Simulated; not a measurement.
Input for the program (plane-wave DFT, PAW):

```yaml
crystal:
  lattice:
    - [3.997186736, -0.0025958567, 0.0]
    - [-2.0008414459, 3.4370421662, -0.0005790504]
    - [0.0, -0.0011590898, 6.8787885758]
  atoms:
    - { symbol: S, position: [0.3374733714, 0.6525217864, 0.3515832536] }
    - { symbol: S, position: [0.6744664162, 0.3391492317, 0.8633532653] }
    - { symbol: Au, position: [0.3554515238, 0.6817099211, 0.0208740106] }
    - { symbol: Au, position: [0.6326101566, 0.3266219967, 0.5141874705] }
basis:
  ecutwfc: 420
kpoints:
  mp_grid: { grid: [10, 10, 6] }
hamiltonian:
  xc: pbe
scf:
  occupations: { method: gaussian, width: 0.1 }
output:
  forces: true
  stress: true
  eigenvalues: true
```

Launched with
```bash
dft run input.yaml --threads 1 --pin off --max-ram 1331MiB --backend cpu --events-out ev --progress --plain --runs-dir out
```

The calculation used DFT PBE, scalar-relativistic, plane waves, PAW.

From the run's log, abridged:

```
Pseudopotentials: kind: paw
Pseudopotential: S, paw, valence charge 6, recommended cutoff 420 eV (normal)
Pseudopotential: Au, paw, valence charge 19, recommended cutoff 420 eV (normal)
Functional definition: PBE
Crystal: 4 atoms, lattice volume = 94.469 Å³
Basis set: ecut = 420 eV, 1845 PW (Γ), exchange–correlation on 54×54×96 points (8 copies of the dense FFT grid, shifted against one another)
Bands: 30, of which v1, the nominal top of the filled ones, is band 25 counted from 1 (24 counted from 0)
Symmetry: 1 space group operations
Space group: P1 (ITA 1), of the structure as read, at distance tolerance 4.6e-5 Å
k-points: 304 of 600 (time reversal used)
Initial density: superposition of atomic densities (neutral atoms: chi_scale 0, normalization atom), corrected by the library's trained network
Initial wavefunctions: pseudopotential atomic-orbital guess
Functional: x = pbe(κ = 0.804, μ = 0.21951497), c = pbe(β = 0.06672455)
SCF iter   1: F=—  HF=-28101.882573 eV  |F-HF|=—  |Δ(HF+E_count)|=         —  Δρ=2.92e-3  dr2=7.05e-3  ethr=1.77e-3  ⟨swp⟩=5.1  Hψ=37755  notcnv=0
SCF iter   2: F=—  HF=-28101.883211 eV  |F-HF|=—  |Δ(HF+E_count)|=   6.38e-4  Δρ=1.20e-3  dr2=1.48e-3  ethr=1.41e-5  ⟨swp⟩=2.0  Hψ=16749  notcnv=0
SCF iter   3: F=—  HF=-28101.882816 eV  |F-HF|=—  |Δ(HF+E_count)|=   3.94e-4  Δρ=2.86e-4  dr2=1.11e-4  ethr=2.95e-6  ⟨swp⟩=2.0  Hψ=14217  notcnv=0
SCF iter   4: F=—  HF=-28101.882802 eV  |F-HF|=—  |Δ(HF+E_count)|=   1.47e-5  Δρ=8.19e-5  dr2=1.27e-5  ethr=2.22e-7  ⟨swp⟩=2.0  Hψ=13771  notcnv=0
SCF iter   5: F=—  HF=-28101.882772 eV  |F-HF|=—  |Δ(HF+E_count)|=   2.94e-5  Δρ=3.65e-5  dr2=2.00e-6  ethr=2.54e-8  ⟨swp⟩=2.0  Hψ=13587  notcnv=0
SCF iter   6: F=—  HF=-28101.882772 eV  |F-HF|=—  |Δ(HF+E_count)|=   5.08e-7  Δρ=1.35e-5  dr2=3.73e-7  ethr=4.00e-9  ⟨swp⟩=2.1  Hψ=13843  notcnv=0
SCF iter   7: F=-28101.882772 eV  HF=-28101.882772 eV  |F-HF|=1.75e-8  |Δ(HF+E_count)|=   5.91e-8  Δρ=4.22e-6  dr2=2.66e-8  ethr=2.00e-10  ⟨swp⟩=5.7  Hψ=35653  notcnv=0
SCF 1 converged in 7 iterations: F = -28101.882772 eV  dr2 = 2.66e-8
SCF converged after 7 iterations
Free energy (F): -28101.882772 eV
Harris-Foulkes:  -28101.882772 eV  (|F-HF|=1.75e-8)
Internal energy: -28101.865663 eV  (E = F + TS)
E sigma→0 (E₀):  -28101.874218 eV
Entropy (-TS):   -0.017108 eV (-4.277 meV/atom)
Fermi energy:    8.527528 eV
--- Per-component energies (eV) ---
  E_band       = -825.848818
  E_kinetic    = 1415.910592
  E_local      = -5885.846370  (includes V_loc(G=0)·N_el)
  E_nonlocal   = 205.109856
  E_hartree    = 2445.507890
  E_xc         = -646.104375
  E_vxc        = -719.742932  (∫ρ·V_xc dr)
  E_paw        = -20613.375563  (= ΣΔE_a)
  E_vpaw       = -732.291041  (= ΣTr[D̂ρ^β])
  E_aug_tail   = 0.002853  (compensation charges beyond the density's cutoff)
  E_ewald      = -5023.070546
  E_smearing   = -0.017108  (= −TS)
--- Forces (eV/Å), atoms counted from 1 ---
  atom   1  S     -0.20879061     0.11306633     0.85643926
  atom   2  S      0.11345617    -0.02446529    -0.13523994
  atom   3  Au    -0.09127145    -0.00554464    -0.75633387
  atom   4  Au     0.18660027    -0.08305873     0.03513795
--- Stress (GPa, compression-positive) ---
       -2.718653      -0.305493       0.189035
       -0.305493      -3.231779      -0.412403
        0.189036      -0.412403      -0.269573
  P = ⅓ Tr σ = -2.0733 GPa (-20.733 kbar)
--- Band table (eV; the first three rows and the last of 304) ---
  k-point 0: bands = ["-96.6099", "-96.4020", "-48.1966", "-48.0001", "-47.9675", "-47.9560", "-47.8425", "-47.7493", "-4.9879", "-4.3104", "2.5883", "2.9786", "3.2587", "3.6161", "3.8669", "4.0081", "4.8946", "4.9265", "5.0452", "5.1734", "5.2130", "8.0688", "8.3080", "9.0366", "9.4754", "9.7858", "9.9891", "11.8817", "15.2761", "15.7012"]
  k-point 1: bands = ["-96.6099", "-96.4020", "-48.1966", "-48.0001", "-47.9675", "-47.9561", "-47.8425", "-47.7493", "-4.9510", "-4.3546", "2.5505", "2.9418", "3.2880", "3.6144", "3.8161", "3.9828", "4.9134", "4.9397", "5.1591", "5.1958", "5.3411", "8.1723", "8.3298", "8.6528", "9.3825", "9.6499", "10.3363", "11.8236", "15.1469", "15.7398"]
  k-point 2: bands = ["-96.6099", "-96.4020", "-48.1966", "-48.0001", "-47.9675", "-47.9560", "-47.8425", "-47.7493", "-4.8539", "-4.4663", "2.4844", "2.8760", "3.3737", "3.6100", "3.6999", "3.9317", "4.9419", "4.9748", "5.1773", "5.1889", "5.9937", "7.7668", "8.4733", "8.5510", "9.1718", "9.3272", "10.8601", "11.6429", "14.9810", "15.6259"]
  k-point 303: bands = ["-96.6099", "-96.4020", "-48.1964", "-48.0017", "-47.9686", "-47.9563", "-47.8441", "-47.7499", "-4.3853", "-4.1546", "2.6864", "2.8263", "3.4531", "3.7650", "3.7979", "4.1740", "5.3045", "5.3317", "5.3761", "5.4173", "5.4969", "5.6688", "7.4825", "7.7262", "7.8099", "8.0158", "11.7894", "12.0957", "14.6409", "14.9116"]
```

The run converged.

Spin–orbit coupling is left out, which can shift energies with elements as heavy as these.

Time and hardware: the PBE single point behind this (4 atoms in its input) needed 1.9 min of wall time on one thread (processor not recorded). The program was a development build.
